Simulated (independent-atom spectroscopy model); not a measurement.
Calculated for a thin film: kinematic factor at the mean atomic weight, Rutherford cross section in the laboratory frame with L'Ecuyer screening, area = atoms × cross section. Energy loss, isotope splitting and nuclear resonances are left out, resolution is ideal, and atoms about as light as the ion give no peak. Conditions: 2 MeV ⁴He ions, scattering angle 120°.

Q: Which composition gives this spectrum?

```csv
energy (keV),relative intensity
1372,8.6
1738,31.0
1789,100.0
```

In this model the signal per atom, relative to the largest, is 0.115 for the peak at 1372, 0.621 for the peak at 1738, 1.00 for the peak at 1789.

A. Rb₂Ag₄S₃
B. Rb₂Ag₄S₅
C. Rb₂Ag₂S₅
D. RbAg₃S₂

A: A. Assignments: 1372 S, 1738 Rb, 1789 Ag. Intensity over signal per atom gives S 8.6/0.115 ≈ 75, Rb 31.0/0.621 ≈ 50, Ag 100.0/1.00 ≈ 100, in the ratio 3 : 2 : 4.
